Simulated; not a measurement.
An input:

Input:
```yaml
crystal:
  lattice:
    - [-2.606619, 2.606619, 5.136847]
    - [2.606619, -2.606619, 5.136847]
    - [2.606619, 2.606619, -5.136847]
  atoms:
    - { symbol: Zn, position: [0.75, 0.25, 0.5] }
    - { symbol: Zn, position: [0.0, 0.0, 0.0] }
    - { symbol: Si, position: [0.25, 0.75, 0.5] }
    - { symbol: Si, position: [0.5, 0.5, 0.0] }
    - { symbol: P, position: [0.1324, 0.125, 0.5074] }
    - { symbol: P, position: [0.6176, 0.625, 0.4926] }
    - { symbol: P, position: [0.375, 0.8676, 0.9926] }
    - { symbol: P, position: [0.875, 0.3824, 0.0074] }
kpoints:
  mp_grid: { grid: [7, 7, 7] }
basis: { xc_grid: 2 }
hamiltonian:
  xc: lda
  pseudopotentials: { kind: paw }
scf:
  occupations: { method: gaussian, width: 0.05 }
relax:
  f_tol: 0.02
  max_steps: 150
  cell: {}
output: { eigenvalues: true }
```

How many symmetry operations and irreducible k-points will the run report?

8 operations, 40 of 343 k-points.

With a cutoff of 420 eV, how many plane waves at Γ?

2745.

It took very roughly 50 core-seconds on shared server cores.

Space group I-42d (chalcopyrite). The cell was relaxed with LDA under the symmetry of its start.

Potentials: the later of the program's two PAW sets.

The program is a plane-wave DFT code.
